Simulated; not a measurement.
Si₃N₄ in space group P6_3/m (No. 176; Si on 6h, N on 2d, N on 6h) at seven volumes, DFT-r²SCAN with PAW potentials, shape and atoms relaxed at each. One row is withheld.

```csv
V (Å³/atom),P (GPa),gap on the k-mesh (eV)
9.461,28.64,5.34
9.773,?,?
10.085,8.22,5.11
10.397,0.00,5.00
10.709,-7.13,4.89
11.021,-13.29,4.77
11.333,-18.63,4.49
```

### Question
Fit the shown pressures and predict the withheld one.

### Answer
P = (3/2)B₀(x^(7/2) − x^(5/2))[1 + (3/4)(B′ − 4)(x − 1)] with x = (V₀/V)^(2/3). Least squares on the six rows gives V₀ = 10.397 Å³/atom, B₀ = 254 GPa, B′ = 3.76. At V = 9.773, x = 1.0421 and P = 17.66 GPa. The run itself gave 17.71 GPa.

### Question
Do the same for the gap.

### Answer
A parabola in y = ln(V/V₀) gives E_g = 5.02 + (-4.5)y + (-13)y² eV; at y = -0.0619 that is 5.25 eV. The run gave 5.23 eV. The gap falls almost evenly up to 11.021 Å³/atom, then drops abruptly from 4.77 to 4.49 eV, as it would if another band state took over a band edge. One parabola smooths over this kink, so its slope and curvature don't describe the gap near V₀ well.

Symmetry was held in the r²SCAN relaxation; phonons on a q-mesh show no instability.

Potentials: the earlier of the program's two PAW sets. The files were generated under PBE; for other functionals the program regenerates the frozen cores, and for LDA and PBEsol the local potential too.
